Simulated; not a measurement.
An input:

Input:
```yaml
crystal:
  lattice:
    - [0.0, 3.2546955476, 3.2546955476]
    - [3.2546955476, 0.0, 3.2546955476]
    - [3.2546955476, 3.2546955476, 0.0]
  atoms:
    - { symbol: Mg, position: [0.0, 0.0, 0.0] }
    - { symbol: Te, position: [0.25, 0.25, 0.25] }
kpoints:
  mp_grid: { grid: [7, 7, 7] }
  band_path:
    path:
      - [[0.0, 0.0, 0.0], [0.5, 0.0, 0.5], [0.625, 0.25, 0.625]]  # Γ-X-U
      - [[0.375, 0.375, 0.75], [0.0, 0.0, 0.0], [0.5, 0.5, 0.5], [0.5, 0.25, 0.75], [0.5, 0.0, 0.5]]  # K-Γ-L-W-X
      - [VBM, CBM]
    npoints: 18
basis: { xc_grid: 2 }
hamiltonian:
  xc: pbe
  pseudopotentials: { kind: paw }
scf:
  n_extra_bands: 8
  convergence: { dr2_threshold: 0.0000000001 }
  occupations: { method: fixed }
checkpoint: { write: static.run }
output:
  forces: true
  stress: true
  eigenvalues: true
  cutoff_correction: 700 eV
  dos:
    e_range: [-15.0, 12.0]
    de: 0.05
    nscf_kmesh: { grid: [11, 11, 11] }
    projected: { site_lists: { cell: [Mg, Te] } }
```

Question: How many symmetry operations and irreducible k-points will the run report?

Answer: 24 operations, 20 of 343 k-points.

Question: With a cutoff of 420 eV, how many plane waves at Γ?

Answer: 1363.

It took about 25 core-seconds (a rough figure) on shared server cores.

Space group F-43m (zinc blende). The cell was relaxed with PBE under the symmetry of its start. Scalar-relativistic: spin–orbit coupling is off unless named, which matters more the heavier the elements.

Potentials: the later of the program's two PAW sets.

The program is a plane-wave DFT code.
